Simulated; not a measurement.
Screening note. An acoustic mirror alternates quarter-wave layers of high and low impedance; the larger the ratio, the fewer layers.

The reference row is bcc W. Each row is paired with the reference. Frequency 5 GHz, 2 pairs, polycrystalline averages.

Levels of theory: density: PBE, relaxed cell; longitudinal speed: PBE, elastic tensor, Hill average.

Runs started from generated or typed cells of the structure named: bcc W; hcp Hf. Of the phases: C49 TiSi2 is the metastable form in films. Magnetic states: MnSi ferromagnetic, the lowest of the collinear orders tried; V3Si ferromagnetic, as set for this run. Magnetic at some levels of our runs and not at others: V3Si. Run without spin polarisation: Ni2Si, Ni3Si. Spin–orbit coupling is left out unless named.

Model: Z = ρ v_l; layer = v_l/4f; ratio = larger Z over smaller Z; isolation ≈ 20 × 2 × log₁₀(ratio), up to a constant set by the substrate.

```csv
crystal,density (g/cm³),v_l (km/s),impedance (MRayl),quarter wave (nm),impedance ratio,isolation (dB)
Ni2Si (Pnma),7.29,6.17,44.98,309,2.162,13
"bcc W, reference",18.92,5.14,97.25,257,1.000,0
TiSi2 (Cmcm),4.01,8.21,32.92,411,2.954,19
MnSi (P2₁3),5.98,8.05,(withheld),(withheld),(withheld),(withheld)
NbSi2 (P6₂22),5.60,8.04,45.02,402,2.160,13
MoSi2 (I4/mmm),6.20,8.45,(withheld),(withheld),(withheld),(withheld)
V3Si (Pm-3n),5.78,7.18,(withheld),(withheld),(withheld),(withheld)
hcp Hf,13.15,3.67,48.26,184,2.015,12
Ni3Si (Cu3Au type),7.87,6.74,53.04,337,1.834,11
```

### Question
Some entries are withheld; supply them.

### Answer

- V3Si: Z = 5.78 × 7.18 = 41.50 MRayl; quarter wave: 7.18 km/s/(4 × 5 GHz) = 359 nm; impedance ratio: larger of 41.50/97.25 and its inverse = 2.343; isolation: 20 × 2 × log₁₀(2.343) = 15 dB.
- MnSi: Z = 5.98 × 8.05 = 48.14 MRayl; quarter wave: 8.05 km/s/(4 × 5 GHz) = 403 nm; impedance ratio: larger of 48.14/97.25 and its inverse = 2.020; isolation: 20 × 2 × log₁₀(2.020) = 12 dB.
- MoSi2: Z = 6.20 × 8.45 = 52.39 MRayl; quarter wave: 8.45 km/s/(4 × 5 GHz) = 423 nm; impedance ratio: larger of 52.39/97.25 and its inverse = 1.856; isolation: 20 × 2 × log₁₀(1.856) = 11 dB.

Ranking by impedance ratio, highest first: TiSi2 (2.954 ± 0.19), V3Si (2.343 ± 0.15) ≈ Ni2Si (2.162 ± 0.14) ≈ NbSi2 (2.160 ± 0.14) ≈ MnSi (2.020 ± 0.13) ≈ hcp Hf (2.015 ± 0.13) ≈ MoSi2 (1.856 ± 0.12) ≈ Ni3Si (1.834 ± 0.12). The ± follows from allowances picked for this note (density 4 %, longitudinal speed 5 %), carried to first order and added in quadrature, each row's own inputs moving alone; ≈ joins neighbours closer than their two ± added in quadrature.

Sputtered films are textured or amorphous and softer than these crystals; shear waves need a mirror of their own. Where several phases of a formula are at hand, those over 0.1 eV/atom above the lowest were not drawn (by r²SCAN where it compared them, else by the largest value; a layered or molecular lowest phase counts only with a dispersion term); other phases could lie lower still. Rows are a sample by related chemistry or structure, familiar materials first, kept where one row at least reaches a ratio of 2.5. Limits of the draw: impedance over 8 MRayl; for moduli and speeds, an anisotropy index under 2.5, no layered crystals; no unfamiliar magnets, and cubic perovskites only if shown or known to be stable. As a rule kept out of such tables: 4f compounds, open-shell compounds run without a Hubbard term, cells found unstable in the tests at hand, cells close to a higher symmetry, and runs set to a pressure or over 12 % in volume from the crystal's fullest run.
